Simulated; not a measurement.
Input:

Input:
```yaml
crystal:
  lattice:
    - [1.6780139615, 0.9688018124, 8.70471692]
    - [-1.6780139615, 0.9688018124, 8.70471692]
    - [0.0, -1.9376036247, 8.70471692]
  atoms:
    - { symbol: Zn, position: [0.7811881564, 0.7811881564, 0.7811881564] }
    - { symbol: In, position: [0.9969203732, 0.9969203732, 0.9969203732] }
    - { symbol: Ga, position: [0.2129546061, 0.2129546061, 0.2129546061] }
    - { symbol: O, position: [0.7047121651, 0.7047121651, 0.7047121651] }
    - { symbol: O, position: [0.2887726037, 0.2887726037, 0.2887726037] }
    - { symbol: O, position: [0.8789721456, 0.8789721456, 0.8789721456] }
    - { symbol: O, position: [0.1364789498, 0.1364789498, 0.1364789498] }
kpoints:
  mp_grid: { grid: [10, 10, 10] }
basis: { xc_grid: 2 }
hamiltonian:
  xc: pbe
  pseudopotentials: { paw: { folder: ./paw }, kind: paw }
scf:
  occupations: { method: gaussian, width: 0.01 }
relax:
  f_tol: 0.01
  max_steps: 60
  cell: { stress_tol: 0.015 }
output: { eigenvalues: true }
```

Output (shortened):

```
basis.fft_grid_basis auto: the FFT boxes are laid along the combinations [[1, 0, -1], [0, 1, -1], [0, 0, 1]] of the cell's own vectors, 3.356, 3.356 and 8.918 …
Pseudopotential: Zn, paw, valence charge 12
Pseudopotential: In, paw, valence charge 13
Pseudopotential: Ga, paw, valence charge 13
Pseudopotential: O, paw, valence charge 6
Functional definition: PBE
Crystal: 7 atoms, lattice volume = 84.906 Å³
Basis set: ecut = 420 eV, 1667 PW (Γ), FFT grids on a1−a3, a2−a3, a3, exchange–correlation on 48×48×120 points (8 copies of the dense FFT grid, shifted against one another)
Bands: 38, of which v1, the nominal top of the filled ones, is band 31 counted from 1 (30 counted from 0)
Symmetry: 6 space group operations
Space group: R3m (ITA 160), of the structure as read, at distance tolerance 4.4e-5 Å
k-points: 116 of 1000 (time reversal used)
SCF iter   1: F=—  HF=-14972.659647 eV  |F-HF|=—  |Δ(HF+E_count)|=         —  Δρ=9.66e-2  dr2=4.81e0  ethr=3.10e-3  ⟨swp⟩=6.0  Hψ=17744  notcnv=0
preconditioner: auto → Resta (q_TF=auto, 2.589 Å⁻¹)
SCF iter   2: F=—  HF=-14971.516851 eV  |F-HF|=—  |Δ(HF+E_count)|=    1.14e0  Δρ=3.85e-2  dr2=1.04e0  ethr=3.10e-3  ⟨swp⟩=2.1  Hψ=9073  notcnv=0  defer=216
SCF iter   3: F=—  HF=-14971.239745 eV  |F-HF|=—  |Δ(HF+E_count)|=   2.77e-1  Δρ=1.92e-2  dr2=2.79e-1  ethr=1.68e-3  ⟨swp⟩=2.1  Hψ=7868  notcnv=0  defer=212
SCF iter   4: F=—  HF=-14971.166714 eV  |F-HF|=—  |Δ(HF+E_count)|=   7.30e-2  Δρ=7.11e-3  dr2=3.17e-2  ethr=4.50e-4  ⟨swp⟩=2.7  Hψ=7336  notcnv=0  defer=212
SCF iter   5: F=—  HF=-14971.179097 eV  |F-HF|=—  |Δ(HF+E_count)|=   1.24e-2  Δρ=2.99e-3  dr2=5.22e-3  ethr=5.12e-5  ⟨swp⟩=2.4  Hψ=9176  notcnv=0  defer=214
SCF iter   6: F=—  HF=-14971.176354 eV  |F-HF|=—  |Δ(HF+E_count)|=   2.74e-3  Δρ=9.27e-4  dr2=5.93e-4  ethr=8.42e-6  ⟨swp⟩=2.8  Hψ=8312  notcnv=0  defer=214
SCF iter   7: F=—  HF=-14971.176856 eV  |F-HF|=—  |Δ(HF+E_count)|=   5.02e-4  Δρ=4.81e-4  dr2=1.67e-4  ethr=9.57e-7  ⟨swp⟩=2.0  Hψ=7924  notcnv=0  defer=214
SCF iter   8: F=—  HF=-14971.177070 eV  |F-HF|=—  |Δ(HF+E_count)|=   2.14e-4  Δρ=9.67e-5  dr2=4.96e-6  ethr=2.70e-7  ⟨swp⟩=2.0  Hψ=8149  notcnv=0  defer=214
SCF iter  10: F=-14971.177024 eV  HF=-14971.177024 eV  |F-HF|=2.38e-8  |Δ(HF+E_count)|=   6.77e-7  Δρ=7.56e-6  dr2=3.59e-8  ethr=1.61e-10  ⟨swp⟩=10.7  Hψ=20969  notcnv=0
SCF 1 converged in 10 iterations: F = -14971.177024 eV  dr2 = 3.59e-8
relax step   1: F+E_penalty+E_count = -14971.17702437 eV  Δ(F+E_penalty+E_count) = +0.000e0 eV  max|allowed force component| = 3.052e-3 eV/Å  Δτ_max = 0.0000 Å  P = -0.004 GPa  Ω = 84.906 Å³  (10 SCF iters, dr2 threshold 1.00e-7 eV, accepted)
Crystal: 7 atoms, lattice volume = 84.906 Å³
iter 1 solved again at ethr=2.84e-7 eV; its pass at ethr=3.10e-3 eV (dr2=1.76e-4 eV) is discarded
SCF iter   1: F=—  HF=-14971.177079 eV  |F-HF|=—  |Δ(HF+E_count)|=         —  Δρ=9.18e-6  dr2=4.35e-8  ethr=2.84e-7  ⟨swp⟩=3.0  Hψ=31184  notcnv=0
preconditioner: auto → Resta (q_TF=auto, 2.589 Å⁻¹)
SCF iter   2: F=—  HF=-14971.177024 eV  |F-HF|=—  |Δ(HF+E_count)|=   5.49e-5  Δρ=5.29e-6  dr2=1.82e-8  ethr=7.01e-11  ⟨swp⟩=2.9  Hψ=9514  notcnv=0
SCF iter   3: F=—  HF=-14971.177024 eV  |F-HF|=—  |Δ(HF+E_count)|=   1.27e-8  Δρ=2.83e-6  dr2=5.60e-9  ethr=2.94e-11  ⟨swp⟩=2.0  Hψ=6146  notcnv=0
SCF iter   4: F=—  HF=-14971.177024 eV  |F-HF|=—  |Δ(HF+E_count)|=   7.05e-9  Δρ=1.30e-6  dr2=1.33e-9  ethr=9.03e-12  ⟨swp⟩=2.0  Hψ=7181  notcnv=0
SCF iter   5: F=—  HF=-14971.177024 eV  |F-HF|=—  |Δ(HF+E_count)|=  5.78e-10  Δρ=7.05e-7  dr2=3.38e-10  ethr=2.15e-12  ⟨swp⟩=2.1  Hψ=6900  notcnv=0
SCF iter   6: F=—  HF=-14971.177024 eV  |F-HF|=—  |Δ(HF+E_count)|=  2.15e-10  Δρ=2.76e-7  dr2=7.06e-11  ethr=1.00e-12  ⟨swp⟩=2.0  Hψ=6081  notcnv=0
SCF iter   7: F=—  HF=-14971.177024 eV  |F-HF|=—  |Δ(HF+E_count)|=  4.73e-11  Δρ=1.20e-7  dr2=8.15e-12  ethr=1.00e-12  ⟨swp⟩=1.0  Hψ=4413  notcnv=0
SCF iter   8: F=-14971.177024 eV  HF=-14971.177024 eV  |F-HF|=3.64e-12  |Δ(HF+E_count)|=  3.64e-12  Δρ=6.16e-8  dr2=1.48e-12  ethr=1.00e-12  ⟨swp⟩=5.0  Hψ=17712  notcnv=0
SCF 2 converged in 8 iterations: F = -14971.177024 eV  dr2 = 1.48e-12
relax step   2: F+E_penalty+E_count = -14971.17702439 eV  Δ(F+E_penalty+E_count) = -1.835e-8 eV  max|allowed force component| = 3.053e-3 eV/Å  Δτ_max = 0.0000 Å  P = -0.004 GPa  Ω = 84.906 Å³  stress off target by 1.06e-2 GPa  SCF on the basis re-selected at …
basis re-selected at this cell: Δ(F+E_penalty+E_count) = -1.835e-8 eV, ΔP =  0.000 GPa vs the last step
the relaxation is at rest under the 6 symmetry operations that the run kept from its start: a minimum is not shown …
SCF converged after 8 iterations
Free energy (F): -14971.177024 eV
Harris-Foulkes:  -14971.177024 eV  (|F-HF|=3.64e-12)
Internal energy: -14971.177024 eV  (E = F + TS)
E sigma→0 (E₀):  -14971.177024 eV
Fermi energy:    8.407672 eV
--- Per-component energies (eV) ---
  E_band       = -7.621276
  E_kinetic    = 1150.983732
  E_local      = -5546.490455  (includes V_loc(G=0)·N_el)
  E_nonlocal   = 1278.092531
  E_hartree    = 2485.282979
  E_xc         = -566.028759
  E_vxc        = -556.099302  (∫ρ·V_xc dr)
  E_paw        = -8766.426758  (= ΣΔE_a)
  E_vpaw       = -1304.676370  (= ΣTr[D̂ρ^β])
  E_aug_tail   = 0.002679  (compensation charges beyond the density's cutoff)
  E_ewald      = -5006.592973
  E_smearing   =  0.000000  (= −TS)
  E_closure    = 0.000000  (closes the sum)
  Σ components = -14971.177024   (vs F -14971.177024, Δ=0.00e0)
  [band-id]    e_kinetic+e_local+e_nonlocal+2·e_hartree+e_vxc+e_vpaw+e_augmentation_tail = -7.621227   (vs E_band -7.621276, Δ=4.90e-5)
--- Forces (eV/Å), atoms counted from 1 ---
  atom   1  Zn     0.00000000     0.00000000     0.00068668
  atom   2  In     0.00000000     0.00000000    -0.00305312
  atom   3  Ga     0.00000000     0.00000000    -0.00275109
  atom   4  O      0.00000000     0.00000000     0.00159782
  atom   5  O      0.00000000     0.00000000     0.00226521
  atom   6  O      0.00000000     0.00000000    -0.00058487
  atom   7  O      0.00000000     0.00000000     0.00184069
  max |Σ_I F_I| component: 1.32e-6 eV/Å
--- Stress (GPa, compression-positive) ---
       -0.000772       0.000000       0.000000
        0.000000      -0.000772       0.000000
        0.000000       0.000000      -0.010607
  P = ⅓ Tr σ = -0.0040 GPa (-0.040 kbar)
--- Band table (eV; the first three rows and the last of 116) ---
  k-point 0: bands = ["-10.6056", "-9.7127", "-9.1521", "-8.7275", "-5.5474", "-5.5474", "-5.1627", "-5.1627", "-4.8601", "-4.8163", "-4.8163", "-4.5641", "-4.4922", "-4.4922", "2.8720", "2.9253", "2.9253", "2.9938", "3.8954", "3.8954", "4.3691", "5.4552", …
  k-point 1: bands = ["-10.5459", "-9.6612", "-9.1284", "-8.7717", "-5.5302", "-5.5273", "-5.1718", "-5.1638", "-4.8962", "-4.7867", "-4.7229", "-4.5549", "-4.4953", "-4.4590", "2.7963", "2.9070", "2.9607", "3.0659", "3.7832", "3.8912", "4.1735", "5.3119", …
  k-point 2: bands = ["-10.3848", "-9.5279", "-9.0745", "-8.8688", "-5.4737", "-5.4721", "-5.1949", "-5.1668", "-4.8917", "-4.7185", "-4.6518", "-4.5544", "-4.4920", "-4.2809", "2.4776", "2.8767", "3.0540", "3.1952", "3.4985", "3.8845", "3.9352", "4.8725", …
  k-point 115: bands = ["-10.5859", "-9.7807", "-9.1143", "-8.7082", "-5.5474", "-5.5474", "-5.1627", "-5.1627", "-4.9059", "-4.8163", "-4.8163", "-4.5283", "-4.4922", "-4.4922", "2.6085", "2.9254", "2.9254", "3.3589", "3.8973", "3.8973", "4.2585", "5.4384", …
--- Relaxed structure (1 steps of the walk, 1 accepted, 1 SCFs on fresh bases) ---
  F+E_penalty+E_count = -14971.17702439 eV   max|allowed force component| = 3.053e-3 eV/Å   (the final SCF, on the basis selected at the relaxed cell)
  cell:  # Å, volume = 84.9056 Å³
    - [1.6780139614919392, 0.9688018123879872, 8.704716919998145]
    - [-1.6780139614919392, 0.9688018123879872, 8.704716919998145]
    - [0.0, -1.9376036247259745, 8.704716920003708]
  atoms:
    - { symbol: Zn, position: [0.7811881564, 0.7811881564, 0.7811881564000001] }
    - { symbol: In, position: [0.9969203732, 0.9969203732, 0.9969203732] }
    - { symbol: Ga, position: [0.21295460609999997, 0.21295460609999997, 0.21295460609999997] }
    - { symbol: O, position: [0.7047121650999999, 0.7047121650999999, 0.7047121651] }
    - { symbol: O, position: [0.2887726037, 0.2887726037, 0.2887726037] }
    - { symbol: O, position: [0.8789721456, 0.8789721456, 0.8789721456] }
    - { symbol: O, position: [0.13647894979999997, 0.13647894979999997, 0.1364789498] }
```

Cost: very roughly 80 core-seconds on shared cores.

Symmetry was held in the PBE relaxation. Spin–orbit coupling is left out wherever it is not named.

Potentials: the earlier of the program's two PAW sets.

The program is a plane-wave DFT code.
